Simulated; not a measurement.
## CdPt under pressure

The calculation used an electronic-structure code, DFT PBEsol, scalar-relativistic, plane waves, PAW. Run with 420 eV cutoff, 14×14×12 k-mesh, Gaussian smearing of 0.10 eV, no spin polarisation.

The relaxed crystal:

```yaml
crystal:
  lattice:
    - [2.94539, 0.00000, 0.00000]
    - [0.00000, 2.94539, 0.00000]
    - [0.00000, 0.00000, 3.83414]
  atoms:
    - { symbol: Cd, position: [0.00000, 0.00000, 0.00000] }
    - { symbol: Pt, position: [0.50000, 0.50000, 0.50000] }
```

Cell and atoms are relaxed at each pressure within the symmetry of the start, at zero temperature, so transitions that lower the symmetry aren't seen. The k-mesh given is that at zero pressure and may differ at others. a, b and c are the lengths of the cell vectors above.

Spin–orbit coupling is left out, which can shift energies with elements as heavy as these.

```csv
P (GPa),V (Å³/atom),V/V0,a (Å),b (Å),c (Å)
-3,16.95,1.019,2.965,2.965,3.858
0,16.63,1.000,2.945,2.945,3.834
3,16.35,0.983,2.928,2.928,3.813
8,15.94,0.958,2.903,2.903,3.783
15,15.46,0.930,2.871,2.871,3.750
30,14.65,0.881,2.818,2.818,3.690
60,13.54,0.814,2.745,2.745,3.595
```

Q: What bulk modulus and pressure derivative fit these points?

A: A third-order Birch–Murnaghan fit gives B0 = 169 GPa and B0' = 5.3.

Q: Which cell vector or vectors give way most up to 60 GPa?

A: a and b: the changes are a -6.8 %, b -6.8 %, c -6.2 %.

Cost: 7 of the runs behind this (inputs of 2 atoms) took 14 to 26 s of wall time each (median 17 s), on one thread (processor not recorded). For example: PBEsol cell relaxation, 26 s. Launch command: `dft run input.yaml --threads 1 --pin off --max-ram 1331MiB --backend cpu --events-out ev --progress --plain --runs-dir out`. The program was a development build.
